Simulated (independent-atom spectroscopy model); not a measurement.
# Simulated characterisation of Bi₂Se₃

Density 6.82 g/cm³ (nominal value); formula mass 655 g/mol; mass fractions Bi 63.8 %, Se 36.2 %.

**Electron-excited X-ray lines.** Simulated for a thin foil from relativistic binary-encounter-Bethe cross sections with tabulated yields, Coster-Kronig feeding and branching; no absorption or detector response. Only a fixed set of main lines is modelled (Kα, Kβ; from Sc Lℓ, Lη, Lα, Lβ1-4,6,15, Lγ1-3; from Gd Mα and Mβ, which are rough), and Siegbahn partners within 80 eV are merged at their weighted mean. Lines under 0.5 % are left out.

Conditions: 200 keV beam, spectrum up to 10 keV.

| energy (keV) | assignment | relative intensity |
| --- | --- | --- |
| 1.204 | Se Lℓ | 4.1 |
| 1.245 | Se Lη | 1.6 |
| 1.379 | Se Lα1,2 | 92.0 |
| 1.419 | Se Lβ1 | 39.4 |
| 1.490 | Se Lβ3,4 | 5.4 |
| 2.422 | Bi Mα1,2 | 100.0 |
| 2.525 | Bi Mβ | 51.0 |
| 9.419 | Bi Lℓ | 3.2 |

**Electron mean free paths.** Calculated: TPP-2M for λ, Dirac partial waves of free atoms for elastic scattering, and the effective attenuation length L = λ(1 − 0.738 ω), ω being the single-scattering albedo. The TPP-2M gap parameter is 0.3 eV. Both formulas are extrapolated above 2 keV.

TPP-2M valence count per formula unit: 28; free-electron plasmon energy 15.6 eV.

```csv
energy (eV),inelastic λ (nm),elastic (nm),transport (nm),albedo,attenuation length (nm)
100,0.545,0.458,1.47,0.270,0.437
161,0.663,0.528,1.96,0.253,0.539
257,0.857,0.640,2.46,0.259,0.693
300,0.942,0.693,2.64,0.263,0.759
1000,2.19,1.33,6.19,0.262,1.77
1200,2.52,1.46,7.50,0.252,2.05
3000,5.21,2.38,21.8,0.193,4.47
10000,14.2,4.84,116,0.109,13.0
```

**Photoelectron survey.** Peak areas are calculated for a homogeneous solid (computed cross sections, dipole angular factors, TPP-2M paths, tabulated binding energies of the elements, no chemical shifts). The TPP-2M gap parameter is 0.3 eV. Listed are full shells bound by more than 14 eV, with kinetic energy above 150 eV and area above 1 % of the strongest (a doublet is listed only if both partners pass the cuts on binding and kinetic energy, and then whole if its stronger partner passes 1 %); Auger lines and the 2s levels of N, O and F are left out, and shallow levels are bands in real solids.

Conditions: photon energy 1253.6 eV, 45° between source and analyser.

Peaks as binding energy (eV) (assignment, relative intensity): 23.8 (Bi 5d5/2, 10.9), 26.9 (Bi 5d3/2, 7.7), 54.6 (Se 3d5/2, 16.6), 55.5 (Se 3d3/2, 11.3), 92.6 (Bi 5p3/2, 8.0), 119.0 (Bi 5p1/2, 2.9), 157.0 (Bi 4f7/2, 100.0), 159.3 (Bi 5s, 2.8), 160.7 (Se 3p3/2, 26.3), 162.3 (Bi 4f5/2, 78.0), 166.5 (Se 3p1/2, 13.5), 229.6 (Se 3s, 10.6), 440.1 (Bi 4d5/2, 61.8), 464.0 (Bi 4d3/2, 41.4), 678.8 (Bi 4p3/2, 22.6), 805.2 (Bi 4p1/2, 5.6), 939.0 (Bi 4s, 4.0).

**Core-loss edges.** Calculated core-loss signals from Born partial cross sections, each subshell integrated from its own tabulated edge; fine structure, white lines and giant resonances are missing. Listed are K, p, d and f edges from 35 to 3200 eV; where a pair is split by more than 0.35 of the window only the lower edge is given, and overlap of windows is ignored.

Conditions: 80 keV beam, collection semi-angle 20 mrad, window 100 eV.

| edge (eV) | assignment | relative intensity | cross section (b) |
| --- | --- | --- | --- |
| 55 | Se M4,5 | 100.0 | 238000 |
| 93 | Bi O2,3 | 14.6 | 52100 |
| 157 | Bi N6,7 | 5.5 | 19800 |
| 161 | Se M2,3 | 6.3 | 15000 |
| 440 | Bi N4,5 | 0.80 | 2850 |
| 679 | Bi N3 | 0.19 | 691 |
| 1434 | Se L3 | 0.16 | 378 |
| 2580 | Bi M5 | 0.029 | 103 |
